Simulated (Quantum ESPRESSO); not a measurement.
Field gradients of AlGaN2 from PBE PAW (JTH datasets; density from pw.x of a modified build of Quantum ESPRESSO, gradients reconstructed from it by a script). The input of pw.x:

```
&CONTROL
  calculation = 'scf'
  prefix = 'x'
  pseudo_dir = './pseudo'
  outdir = './out'
  tprnfor = .true.
/
&SYSTEM
  ibrav = 0
  nat = 4
  ntyp = 3
  ecutwfc = 50
  ecutrho = 200
  occupations = 'fixed'
  nbnd = 17
/
&ELECTRONS
  conv_thr = 1e-11
/
ATOMIC_SPECIES
Al 26.982 Al.GGA_PBE-JTH.UPF
Ga 69.723 Ga.GGA_PBE-JTH.UPF
N 14.007 N.GGA_PBE-JTH.UPF
CELL_PARAMETERS angstrom
    3.172288800000     0.000000000000     0.000000000000
    0.000000000000     3.172288800000     0.000000000000
    0.000000000000     0.000000000000     4.335363200000
ATOMIC_POSITIONS crystal
Al     0.500000000000     0.500000000000     0.500000000000
Ga     0.000000000000     0.000000000000     0.000000000000
N      0.500000000000     0.000000000000     0.738023498200
N      0.000000000000     0.500000000000     0.261976501800
K_POINTS automatic
7 7 5 0 0 0
```
The cell was made here from a computed Materials Project entry: strained by -2 % along the unique axis and by +1 % across it, atoms relaxed (PBE without dispersion, pw.x of Quantum ESPRESSO, symmetry kept). The parent is AlGaN2 in P-4m2; whether this form has been observed was not checked. Stability against distortions was not tested.

Vzz is the sum of three terms, each taken along its main axis: the smooth valence density, the ions (nucleus and frozen core) with the augmentation charges of all other spheres, and the all-electron minus smooth density in the atom's own sphere. The split hangs on the datasets.  Cores are frozen. Against all-electron runs on small test molecules, this scheme's |Vzz| missed by −7 % on Al, under 1 % on N. Where η passes 0.9 the sign of Vzz means little.

```tsv
site	smooth valence density	ions and other spheres	own sphere	Vzz (a.u.)
Al (atom 1)	0.034	-0.022	?	?
```

### Question
Complete the blanks.

### Answer

- Al (atom 1), own sphere: 0.068
- Al (atom 1), Vzz (a.u.): 0.080
